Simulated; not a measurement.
## LiCrIr2: settings compared

Run with:

```bash
dft run input.yaml --threads 1 --pin off --max-ram 2560MiB --backend cpu --events-out ev --progress --plain --runs-dir out
```

input.yaml:

```yaml
crystal:
  lattice:
    - [1.606925, 2.783273, 0.0]
    - [-1.606925, 2.783273, 0.0]
    - [0.0, 0.0, 5.5982]
  atoms:
    - { symbol: Cr, position: [0.0, 0.0, 0.0] }
    - { symbol: Ir, position: [0.3333, 0.3334, 0.2247] }
    - { symbol: Ir, position: [0.6667, 0.6666, 0.7753] }
    - { symbol: Li, position: [0.0, 0.0, 0.5] }
  symmetry: { tolerance: 0.0003 }
kpoints:
  mp_grid: { grid: [6, 6, 3], shift: [0, 0, 0] }
magnetization:
  spin_polarized: false
scf:
  occupations: { method: methfessel_paxton, width: 0.0201 }
hamiltonian:
  pseudopotentials: { kind: paw }
  xc: pbe
basis:
  ecutwfc: 420
output:
  forces: true
  stress: true
  eigenvalues: true
relax:
  max_steps: 40
  cell: {}
```

Origin of the cell: a known structure type with other elements, at an estimated volume, so it need not be a known compound.

Output of this run (shortened):

```
SCF iter   1: F=—  HF=-27449.688572 eV  Δρ=1.57e-2  dr2=1.04e-1
SCF iter   2: F=—  HF=-27449.679111 eV  S|Δr|=    0.00e0  Δρ=7.82e-3  dr2=2.48e-2  defer=18
SCF iter   3: F=—  HF=-27449.675565 eV  S|Δr|=    0.00e0  Δρ=1.10e-3  dr2=7.53e-4  defer=18
SCF iter   4: F=—  HF=-27449.675503 eV  S|Δr|=    0.00e0  Δρ=3.13e-4  dr2=8.35e-5  defer=18
SCF iter   5: F=—  HF=-27449.675489 eV  S|Δr|=    0.00e0  Δρ=6.74e-5  dr2=2.10e-6  defer=18
SCF iter   6: F=-27449.675488 eV  HF=-27449.675488 eV  S|Δr|=    0.00e0  Δρ=1.52e-5  dr2=8.45e-8
relax step   1: F+E_penalty+E_count = -27449.675488 eV  Δ(F+E_penalty+E_count) = +0.000e0 eV  max|allowed force component| = 3.548e0 eV/Å  Δτ_max = 0.0000 Å  P = +46.298 GPa  Ω = 50.076 Å³  ( […]
relax step   2: F+E_penalty+E_count = -27450.880061 eV  Δ(F+E_penalty+E_count) = -1.205e0 eV  max|allowed force component| = 3.111e-1 eV/Å  Δτ_max = 0.0550 Å  P = +7.977 GPa  Ω = 56.460 Å³  e […]
relax step   3: F+E_penalty+E_count = -27451.017803 eV  Δ(F+E_penalty+E_count) = -1.377e-1 eV  max|allowed force component| = 1.410e-1 eV/Å  Δτ_max = 0.0081 Å  P = +1.892 GPa  Ω = 58.333 Å³ […]
relax step   4: F+E_penalty+E_count = -27451.148512 eV  Δ(F+E_penalty+E_count) = -1.307e-1 eV  max|allowed force component| = 1.994e-1 eV/Å  Δτ_max = 0.0160 Å  P = -1.094 GPa  Ω = 59.264 Å³ […]
relax step   5: F+E_penalty+E_count = -27451.257022 eV  Δ(F+E_penalty+E_count) = -1.085e-1 eV  max|allowed force component| = 1.401e-1 eV/Å  Δτ_max = 0.0160 Å  P = -2.275 GPa  Ω = 59.351 Å³ […]
[… 17 lines left out …]
relax step  23: F+E_penalty+E_count = -27453.482061 eV  Δ(F+E_penalty+E_count) = -1.519e-4 eV  max|allowed force component| = 2.215e-3 eV/Å  Δτ_max = 0.0015 Å  P = +0.018 GPa  Ω = 54.283 Å³ […]
relax step  24: F+E_penalty+E_count = -27453.504392 eV  Δ(F+E_penalty+E_count) = -2.233e-2 eV  max|allowed force component| = 3.991e-3 eV/Å  Δτ_max = 0.0000 Å  P = +0.817 GPa  Ω = 54.283 Å³  stress off target by 2.05e0 GPa […]
relax step  25: F+E_penalty+E_count = -27453.507374 eV  Δ(F+E_penalty+E_count) = -2.982e-3 eV  max|allowed force component| = 8.870e-3 eV/Å  Δτ_max = 0.0066 Å  P = +0.064 GPa  Ω = 54.664 Å³ […]
relax step  26: F+E_penalty+E_count = -27453.507426 eV  Δ(F+E_penalty+E_count) = -5.119e-5 eV  max|allowed force component| = 1.150e-3 eV/Å  Δτ_max = 0.0017 Å  P = +0.004 GPa  Ω = 54.726 Å³ […]
relax step  27: F+E_penalty+E_count = -27453.507578 eV  Δ(F+E_penalty+E_count) = -1.525e-4 eV  max|allowed force component| = 9.216e-4 eV/Å  Δτ_max = 0.0000 Å  P = -0.004 GPa  Ω = 54.726 Å³  stress off target by 2.09e-2 GPa […]
SCF 27 converged in 8 iterations: F = -27453.507578 eV  dr2 = 5.80e-12
basis re-selected at this cell: Δ(F+E_penalty+E_count) = -1.525e-4 eV, ΔP = -0.008 GPa vs the last step (what re-selecting the basis moved, of the pressure what is left beyond the Pulay corre […]
SCF converged after 8 iterations
Stability not checked: this state was not tested for a lower state beside it, because cold or Methfessel-Paxton smearing, or corrected tetrahedra, fill the levels in a way that the test cannot read (fill_not_monotonic; […]
Free energy (F): -27453.507578 eV
Harris-Foulkes:  -27453.507578 eV  (|F-HF|=3.64e-12)
Internal energy: -27453.506848 eV  (E = F + TS)
E sigma→0 (E₀):  -27453.507396 eV
Entropy (-TS):   -0.000730 eV (-0.182 meV/atom)
Fermi energy:    17.726135 eV
--- Per-component energies (eV) ---
  E_band       = -631.186707
  E_kinetic    = 1610.466038
  E_local      = -6347.980903  (includes V_loc(G=0)·N_el)
  E_nonlocal   = 192.043910
  E_hartree    = 2711.189486
  E_xc         = -686.260443
  E_vxc        = -792.054554  (∫ρ·V_xc dr)
  E_paw        = -19662.919324  (= ΣΔE_a)
  E_vpaw       = -716.040644  (= ΣTr[D̂ρ^β])
  E_aug_tail   = 0.000480  (compensation charges beyond the density's cutoff)
  E_ewald      = -5270.046092
  E_smearing   = -0.000730  (= −TS)
  Σ components = -27453.507578   (vs F -27453.507578, Δ=0.00e0)
--- Forces (eV/Å), atoms counted from 1 ---
  atom   1  Cr     0.000000    -0.000000     0.000000
  atom   2  Ir    -0.000000     0.000000     0.000922
  atom   3  Ir     0.000000    -0.000000    -0.000922
  atom   4  Li    -0.000000    -0.000000     0.000000
  max |Σ_I F_I| component: 1.16e-18 eV/Å
--- Stress (GPa, compression-positive) ---
        0.004287      -0.000000       0.000000
       -0.000000       0.004287       0.000000
        0.000000       0.000000      -0.020882
  P = ⅓ Tr σ = -0.0041 GPa (-0.041 kbar)
--- Relaxed structure (24 steps of the walk, 23 accepted, 3 SCFs on fresh bases) ---
  F+E_penalty+E_count = -27453.507578 eV   max|allowed force component| = 9.216e-4 eV/Å   (the final SCF, on the basis selected at the relaxed cell)
  cell:  # Å, volume = 54.7262 Å³
    - [1.355710, 2.348158, 7.809e-17]
    - [-1.355710, 2.348158, -7.809e-17]
    - [2.720e-16, 0.0, 8.595503]
  atoms:
    - { symbol: Cr, position: [0.0, 0.0, 0.0] }
    - { symbol: Ir, position: [0.333333, 0.333333, 0.234749] }
    - { symbol: Ir, position: [0.666667, 0.666667, 0.765251] }
    - { symbol: Li, position: [0.0, 0.0, 0.5] }
```

The same input was run again with these changes:

1. `kpoints.mp_grid.shift` [0, 0, 0] → [0.5, 0.5, 0.5]; `scf.occupations.width` 0.0201 → default; `scf.occupations.method` methfessel_paxton → tetrahedron
2. `hamiltonian.dispersion` default → d3bjatm
3. `hamiltonian.dispersion` default → d4; `basis.ecutwfc` 420 → "200 eV"; `scf.convergence.dr2_threshold` default → 1.0e-05
4. `basis.ecutwfc` 420 → "550 eV"; `hamiltonian.hubbard` default → { sites: [{ species: Ir, l: d, u_eff: 4.0 }], double_counting: amf }; `scf.eigensolver.kind` default → davidson; `basis.precision` default → f64

| run | end | SCF iterations | volume (Å³/atom) | max force component (eV/Å) | moment (μB) | ΔE(σ→0) (meV/atom) |
| --- | --- | --- | --- | --- | --- | --- |
| base | converged | 199 | 13.68 | 0.001 | – | 0 |
| 1 | relaxation stalled | 366 | – | – | – | – |
| 2 | converged | 185 | 13.25 | 0.002 | – | – |
| 3 | relaxation steps ran out | 150 | – | – | – | – |
| 4 | SCF not converged | 339 | – | – | – | – |

Energies are compared only where functional, datasets, charge and starting cell are the same.

Caveats of the base run: no spin polarisation, so a magnetic state may lie lower; no spin-orbit coupling, though heavy elements are present; the k mesh is coarse if the cell is a metal; the relaxation held the start's symmetry, so the end may be a saddle point.

The base run ran for 33 s of wall time on 1 CPU thread(s) of a shared host, from the program's own first density.
